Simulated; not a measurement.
How far is this GeAs5 from the hull?

Level of theory: DFT PBE, scalar-relativistic, plane waves, PAW. All cells share a 420 eV cutoff and Γ-centred k meshes spaced at most about 0.3 Å⁻¹ (about 0.25 or finer for metals, 2π included). No spin polarisation.

Energies over the elements count from the elements' standard structures at the same level, with no fitted energy shifts.

These are static total energies at zero pressure. Weakly bound directions are ill-defined at this level, which has no dispersion term (GeAs2 Pbam). In GeAs5 P-62m an odd number of electrons in the primitive cell allows no gap without spin; a larger cell or a magnetic state could open one. The reference form of As is held partly by dispersion forces, which this level lacks.

The competitors are the elements and 4 reference phases of this chemical system (from databases or known types: Ge3As4, GeAs, GeAs2, GeAs3), relaxed at the same level; other known phases may be missing.

The candidate was reached from: Ca5Mg type (P-62m).

```xyz
6
Lattice="5.1984 0.0000 0.0000 -2.5992 4.5019 0.0000 0.0000 0.0000 5.2159" Properties=species:S:1:pos:R:3 pbc="T T T"
Ge    0.0000    0.0000    0.0000
As    3.7215    0.0000    2.6080
As    0.7384    1.2790    2.6080
As   -1.8607    3.2229    2.6080
As    2.5992    1.5006    0.0000
As    0.0000    3.0013    0.0000
```

Question: Into what would it decompose?

Answer: Its formation energy is 0.422 eV/atom. The lowest competing mixture at this composition is this:

| phase | space group | source | share of atoms | ΔE_f (eV/atom) |
| --- | --- | --- | --- | --- |
| As | - | element | 0.5000 | -0.0010 |
| GeAs2 | Pbam (No. 55) | Materials Project | 0.5000 | -0.053 |

The lowest database cell of As (-0.0010) lies slightly below the reference, hence the non-zero entry.

The mixture lies at -0.027 eV/atom, and the candidate lies 0.45 eV/atom above it. The candidate matches no cell in the subsets of the Crystallography Open Database and the Materials Project at hand. The margin is far too high for a likely synthesis. It holds As–As units of three or more atoms (shortest 2.56 Å).
